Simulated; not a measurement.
Relaxed candidate structures of Pd:

A. Fm-3m (No. 225), cF4, fcc (Cu type); a = 3.890 Å, b = 3.890 Å, c = 3.890 Å, α = 90.00°, β = 90.00°, γ = 90.00°; Pd 4b (0.500, 0.500, 0.500)

B. Fmmm (No. 69), oF8; a = 2.7262 Å, b = 4.6338 Å, c = 9.7545 Å, α = 90.00°, β = 90.00°, γ = 90.00°; Pd 8i (0.000, 0.000, 0.131)

Problem. Order them by energy per atom (lowest first) at the level r2SCAN+rVV10 (plane waves to 500 eV, PAW, scalar-relativistic).

Solution. A (reference, the lowest among the structures calculated here), B (+0.15 eV/atom)

Each run could gain symmetry but not lose that of its start, so entries can be saddle points. From databases, or of a type measured for this composition: Fm-3m, cF4, fcc (Cu type); the others are generated cells (placed on structure types, drawn at random, substituted or restacked) that were not matched to a known phase here. Energies are at zero temperature and pressure, without zero-point motion. Both runs use a 20 × 20 × 20 k-mesh, on primitive cells of different size. Both were run without spin polarisation, so magnetic states were not tested.
